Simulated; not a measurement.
An input:

Input:
```yaml
crystal:
  lattice:
    - [3.00568, 0.0, 0.0]
    - [0.0, 3.00568, 0.0]
    - [0.0, 0.0, 3.00568]
  atoms:
    - { symbol: Be, position: [0.0, 0.0, 0.0] }
    - { symbol: Ag, position: [0.5, 0.5, 0.5] }
kpoints:
  mp_grid: { grid: [11, 11, 11] }
basis: { xc_grid: 2 }
hamiltonian:
  xc: pbe
  pseudopotentials: { paw: { folder: ./paw }, kind: paw }
scf:
  occupations: { method: gaussian, width: 0.1 }
relax:
  f_tol: 0.02
  max_steps: 150
  cell: {}
output: { eigenvalues: true }
```

How many symmetry operations and irreducible k-points will the run report?

48 operations, 56 of 1331 k-points.

With a cutoff of 420 eV, how many plane waves at Γ?

515.

It took very roughly 14 core-seconds on shared server cores.

Space group Pm-3m (CsCl type). The start of the workflow was typed in or built on a structure type; neither database checked (COD, Materials Project) lists it. Its standing as an ambient phase is unchecked. The PBE relaxation kept the symmetry of its start; whether a distortion lowers the energy is not shown. No spin polarisation was allowed. Its formation energy is positive at this level, so the cell may be metastable or incomplete.

Potentials: the earlier of the program's two PAW sets.

The program is a plane-wave DFT code.
